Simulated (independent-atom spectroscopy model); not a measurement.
Model calculation of the specular X-ray reflectivity by Parratt recursion with Névot-Croce roughness and Henke factors; no beam divergence or background; θ is the grazing angle of incidence, not 2θ. Photon energy 8047.8 eV (λ = 1.5406 Å).

**Question.** A film of Ru lies on Si (density 2.33 g/cm³, roughness 0.19 nm). What thickness, density and surface roughness give this curve?

```tsv
θ (°)	log₁₀ R
0.07	-0.01
0.09	-0.01
0.11	-0.02
0.13	-0.02
0.15	-0.02
0.17	-0.03
0.19	-0.03
0.21	-0.03
0.23	-0.04
0.25	-0.04
0.27	-0.05
0.29	-0.05
0.31	-0.06
0.33	-0.07
0.35	-0.08
0.37	-0.09
0.39	-0.11
0.41	-0.14
0.43	-0.19
0.45	-0.32
0.47	-0.52
0.49	-0.76
0.51	-0.84
0.53	-1.13
0.55	-1.03
0.57	-1.32
0.59	-1.42
0.61	-1.27
0.63	-1.61
0.65	-1.75
0.67	-1.48
0.69	-1.69
0.71	-2.15
0.73	-1.77
0.75	-1.71
0.77	-2.16
0.79	-2.29
0.81	-1.89
0.83	-1.97
0.85	-2.55
0.87	-2.40
0.89	-2.05
0.91	-2.19
0.93	-2.84
0.95	-2.56
0.97	-2.21
0.99	-2.36
1.01	-3.03
1.03	-2.77
1.05	-2.38
1.07	-2.48
1.09	-3.13
1.11	-3.03
1.13	-2.55
1.15	-2.58
1.17	-3.14
1.19	-3.37
1.21	-2.74
1.23	-2.68
1.25	-3.11
```

**Answer.** The curve was made with thickness 48.5 nm, density 11.11 g/cm³ and roughness 0.36 nm. In a fit the fringe spacing fixes the thickness, the fringe contrast, and the critical angle where the film's is the higher one, the density, and the decay at high angle the roughness. Three successive clear minima on this grid, from 1.01° to 1.19°, give λ/(2Δsin θ) ≈ 49 nm without a refraction correction.
